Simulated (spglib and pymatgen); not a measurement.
Film: HgO, P3₂21 (No. 154), a = b = 3.7473 Å, c = 8.8990 Å, α = β = 90.00°, γ = 120.00°.

Substrate: TiO2, P4₂/mnm (No. 136), a = b = 4.5998 Å, c = 2.9592 Å, α = β = γ = 90.00°; face (110).

Question: Find a small coincidence cell for low-index faces of HgO on TiO2 (110), and its misfit.

Answer: This is not unique; one that fits is lattice matching after Zur and McGill, cells up to 250 Å², about 3 % in length and 1 % in angle, strain as put on the film; geometry alone, chemistry at the interface ignored.

| film face | film meshes | substrate meshes | area (Å²) | side 1 (Å) | side 2 (Å) | angle (°) | strain 1 (%) | strain 2 (%) |
|---|---|---|---|---|---|---|---|---|
| (001) | 8 | 5 | 96.3 | 6.51 | 14.80 | 90.0 | +0.2 | -1.3 |
| (100) | 7 | 12 | 231.0 | 8.88 | 26.02 | 90.0 | -0.2 | -0.8 |
| (110) | 1 | 3 | 57.8 | 6.51 | 8.88 | 90.0 | +0.2 | -0.2 |
| (012) | 5 | 11 | 211.8 | 13.34 | 16.16 | 79.1 | +0.2 | +2.7 |

TiO2: The structure is the DFT-relaxed one (GGA, GGA+U or r2SCAN) of Materials Project entry mp-2657.

Structure: Materials Project mp-1077107, relaxed with DFT. (spglib and pymatgen; tolerance 0.01 Å.)
